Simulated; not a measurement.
Clean, relaxed (100) surface of AlRu, space group Pm-3m (No. 221) (top face towards +c; atoms held fixed, by place in the list: 1, 2, 3):

```xyz
7
Lattice="2.9764 0.0000 0.0000 0.0000 2.9764 0.0000 0.0000 0.0000 25.9292" Properties=species:S:1:pos:R:3 pbc="T T T"
Ru    1.4882    1.4882    8.5000
Al    0.0000    0.0000    9.9882
Ru    1.4882    1.4882   11.4764
Al    0.0000    0.0000   12.9414
Ru    1.4882    1.4882   14.4158
Al    0.0000    0.0000   15.8918
Ru    1.4882    1.4882   17.2921
```

The calculation used DFT PBEsol, scalar-relativistic, plane waves, PAW. Plane waves to 420 eV, a k mesh through Γ of 10×10×1 on the computed 7-atom cell and Gaussian smearing (0.10 eV); no spin polarisation. The cell repeats along c with a dipole correction in the vacuum.

CH is put at the hollow (over Al) at (0.00, 0.00) site, one adsorbate per 8.9 Å², and relaxed. The adsorption energy is E(slab + adsorbate) − E(slab) − E(free adsorbate, spin-polarised where open-shell). Heights count from the highest slab atom after relaxation. Bonded neighbours lie within 1.25 times the sum of covalent radii (1.35 for H) and, on that scale, within 12 % of the closest. With the adsorbate the cell is lengthened along c to keep the vacuum.

Problem. How strongly does it bind, and where does its anchoring atom end?

Solution. -7.44 eV; at (0.00, 0.00), 4 bonded neighbours (Ru).

Problem. How high does its anchoring atom sit over the highest slab atom, and what is the shortest contact with the surface?

Solution. 0.63 Å; C–Ru 2.20 Å.

Problem. The clean face has a work function of 4.45 eV. How does the adsorbate change it?

Solution. By -1.18 eV.

Problem. Does the adsorbate stay in one piece?

Solution. Yes.

Each end is the local minimum or symmetric point that its start leads to.

The adsorbed runs have no spin polarisation, so weakly bound open-shell ends lie too high.

Wall-clock times, where recorded: PBEsol cell relaxation (2 atoms), 27 s on one thread; PBEsol relaxation (5 runs, 2 to 9 atoms), 40 s to 2.3 min each on 1 to 2 threads. They ran on various Intel Xeon processors (where recorded). Launch command of the longest: `dft run input.yaml --threads 2 --pin off --max-ram 5120MiB --backend cpu --events-out ev --progress --plain --runs-dir out`. This isn't a like-for-like benchmark. Some hosts were shared, and the program was a development build.
